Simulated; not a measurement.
**Trial inputs on Ni3Hg**

All trials start from this input:

```yaml
crystal:
  lattice:
    - [3.744911, 0.0, 0.0]
    - [0.0, 3.744911, 0.0]
    - [0.0, 0.0, 3.744911]
  atoms:
    - { symbol: Ni, position: [0.0, 0.5, 0.5], spin: 2.0 }
    - { symbol: Ni, position: [0.5, 0.0, 0.5], spin: 2.0 }
    - { symbol: Ni, position: [0.5, 0.5, 0.0], spin: 2.0 }
    - { symbol: Hg, position: [0.0, 0.0, 0.0] }
basis:
  ecutwfc: 420
kpoints:
  mp_grid: { grid: [4, 4, 4] }
hamiltonian:
  xc: pbe
scf:
  occupations: { method: gaussian, width: 0.1 }
  lower_state_search: "off"
output:
  forces: true
  stress: true
  eigenvalues: true
  populations: true
magnetization:
  spin_polarized: true
```

Command:

```bash
dft run input.yaml --threads 1 --pin off --max-ram 1331MiB --backend cpu --events-out ev --progress --plain --runs-dir out
```

The run converges in 13 SCF iterations on 10 irreducible k-points: pressure 0.28 GPa, no gap, cell moment 0.91 μB.

Settings here are deliberately varied, not converged. Each trial's input is given as a difference from the reference's; energies are extrapolated to zero smearing where there is one, and pressure is positive in compression. Charged cells sit in a uniform background, and their pressures hang on that convention.

Trial 1:

```diff
 crystal:
   atoms:
-    - { symbol: Ni, position: [0.0, 0.5, 0.5], spin: 2.0 }
-    - { symbol: Ni, position: [0.5, 0.0, 0.5], spin: 2.0 }
-    - { symbol: Ni, position: [0.5, 0.5, 0.0], spin: 2.0 }
+    - { symbol: Ni, position: [0.0, 0.5, 0.5], spin: 0.37 }
+    - { symbol: Ni, position: [0.5, 0.0, 0.5133514521], spin: 0.37 }
+    - { symbol: Ni, position: [0.5, 0.5, 0.0], spin: 0.37 }
 basis:
-  ecutwfc: 420
+  ecutwfc: "0.4 keV"
 scf:
+  mixing: { beta: 0.96, ndim: 3, preconditioner: ldos }
+  initial_density: { chi_scale: 0, normalization: atom }
+  max_iter: 80
+  convergence: { dr2_threshold: "1e-7 eV" }
```

What does the program give?

The program refuses the input:

```text
Error: YAML parse error: error: line 12 column 12: unknown unit factor `keV`
```

Trial 2:

```diff
 crystal:
   atoms:
-    - { symbol: Ni, position: [0.0, 0.5, 0.5], spin: 2.0 }
-    - { symbol: Ni, position: [0.5, 0.0, 0.5], spin: 2.0 }
-    - { symbol: Ni, position: [0.5, 0.5, 0.0], spin: 2.0 }
+    - { symbol: Ni, position: [0.0, 0.5, 0.5], spin: 0.37 }
+    - { symbol: Ni, position: [0.5, 0.0, 0.5], spin: 0.37 }
+    - { symbol: Ni, position: [0.5, 0.5, 0.0], spin: 0.37 }
+total_charge: 77
 basis:
-  ecutwfc: 420
+  ecutwfc: "8 Ha"
 kpoints:
-  mp_grid: { grid: [4, 4, 4] }
+  mp_grid: { grid: [2, 2, 2] }
 hamiltonian:
-  xc: pbe
+  xc: rpbe
 scf:
+  max_iter: 88
 output:
-  forces: true
-  stress: true
+  forces: false
+  stress: false
```

What happens?

The program refuses the input:

```text
Error: inconsistent input (total_charge): 77 leaves -3.000 electrons of the 74 valence electrons — a charged cell must keep at least one electron
```

Next try, with these keys changed back:

```diff
-total_charge: 77
```

The run converges in 47 SCF iterations on 4 irreducible k-points: no gap, cell moment 1.24 μB. It warns that the cutoff lies under the recommended one, 420 eV for these potentials.

Trial 3:

```diff
 crystal:
   atoms:
-    - { symbol: Ni, position: [0.0, 0.5, 0.5], spin: 2.0 }
-    - { symbol: Ni, position: [0.5, 0.0, 0.5], spin: 2.0 }
-    - { symbol: Ni, position: [0.5, 0.5, 0.0], spin: 2.0 }
+    - { symbol: Ni, position: [0.0, 0.5, 0.5], spin: 0.37 }
+    - { symbol: Ni, position: [0.5, 0.0, 0.5], spin: 0.37 }
+    - { symbol: Ni, position: [0.5, 0.5, 0.0], spin: 0.37 }
 kpoints:
-  mp_grid: { grid: [4, 4, 4] }
+  mp_grid: { grid: [2.5, 2, 2] }
 scf:
+  max_iter: 78
```

How does this run end?

The program refuses the input:

```text
Error: YAML parse error: error: line 14 column 21: invalid u32
```

Trial 4:

```diff
 crystal:
   atoms:
-    - { symbol: Ni, position: [0.0, 0.5, 0.5], spin: 2.0 }
-    - { symbol: Ni, position: [0.5, 0.0, 0.5], spin: 2.0 }
-    - { symbol: Ni, position: [0.5, 0.5, 0.0], spin: 2.0 }
+    - { symbol: Ni, position: [0.0, 0.5, 0.5], spin: 0.37 }
+    - { symbol: Ni, position: [0.5, 0.0, 0.5], spin: 0.37 }
+    - { symbol: Ni, position: [0.5, 0.5, 0.0], spin: 0.37 }
 scf:
-  occupations: { method: gaussian, width: 0.1 }
+  occupations: { method: gaussian, width: 0.042 }
```

What happens?

The run converges in 16 SCF iterations on 10 irreducible k-points: energy 0.03 meV per atom above the reference, pressure 0.24 GPa, no gap, cell moment 0.90 μB.

Trial 5:

```diff
 crystal:
   atoms:
-    - { symbol: Ni, position: [0.0, 0.5, 0.5], spin: 2.0 }
-    - { symbol: Ni, position: [0.5, 0.0, 0.5], spin: 2.0 }
-    - { symbol: Ni, position: [0.5, 0.5, 0.0], spin: 2.0 }
+    - { symbol: Ni, position: [0.0, 0.5, 0.5], spin: 0.37 }
+    - { symbol: Ni, position: [0.5, 0.0, 0.5], spin: 0.37 }
+    - { symbol: Ni, position: [0.5, 0.5, 0.0], spin: 0.37 }
 hamiltonian:
-  xc: pbe
+  xc: lda
```

What happens?

The run converges in 16 SCF iterations on 10 irreducible k-points: pressure -14.17 GPa, no gap, cell moment 0.80 μB.

Trial 6 (volume scaled):

```diff
 crystal:
   lattice:
-    - [3.744911, 0.0, 0.0]
-    - [0.0, 3.744911, 0.0]
-    - [0.0, 0.0, 3.744911]
+    - [4.0976223768, 0.0, 0.0]
+    - [0.0, 4.0976223768, 0.0]
+    - [0.0, 0.0, 4.0976223768]
   atoms:
-    - { symbol: Ni, position: [0.0, 0.5, 0.5], spin: 2.0 }
-    - { symbol: Ni, position: [0.5, 0.0, 0.5], spin: 2.0 }
-    - { symbol: Ni, position: [0.5, 0.5, 0.0], spin: 2.0 }
+    - { symbol: Ni, position: [0.0, 0.5, 0.5], spin: 0.37 }
+    - { symbol: Ni, position: [0.5, 0.0, 0.5], spin: 0.37 }
+    - { symbol: Ni, position: [0.5, 0.5, 0.0], spin: 0.37 }
 basis:
-  ecutwfc: 420
+  ecutwfc: "19 Ry"
 kpoints:
-  mp_grid: { grid: [4, 4, 4] }
+  mp_grid: { grid: [2, 5, 2] }
 output:
+  dos: { projected: true }
+accuracy: low
```

What happens?

The run converges in 20 SCF iterations on 9 irreducible k-points: energy 1.84 eV per atom above the reference, pressure -18.53 GPa, no gap, cell moment 1.96 μB. It warns that the cutoff lies under the recommended one, 420 eV for these potentials; that the mesh lowers the symmetry.

Trial 7:

```diff
 crystal:
   atoms:
-    - { symbol: Ni, position: [0.0, 0.5, 0.5], spin: 2.0 }
-    - { symbol: Ni, position: [0.5, 0.0, 0.5], spin: 2.0 }
-    - { symbol: Ni, position: [0.5, 0.5, 0.0], spin: 2.0 }
+    - { symbol: Ni, position: [0.0, 0.5, 0.5], spin: 0.37 }
+    - { symbol: Ni, position: [0.5, 0.0, 0.5], spin: 0.37 }
+    - { symbol: Ni, position: [0.5, 0.5, 0.0], spin: 0.37 }
 kpoints:
-  mp_grid: { grid: [4, 4, 4] }
+  mp_grid: { grid: [2, 2, 2] }
+relax:
+  adjacent_minimum: "off"
+  f_tol: 0.004
+  max_steps: 10
```

How does this run end?

The relaxation ends after 1 step and 17 SCF iterations, 0.00 meV per atom in free energy under its start, at 13.13 Å³/atom: energy 54.1 meV per atom above the reference, pressure -0.06 GPa, no gap, cell moment 1.36 μB. It warns that the SCF threshold is loose for the stress.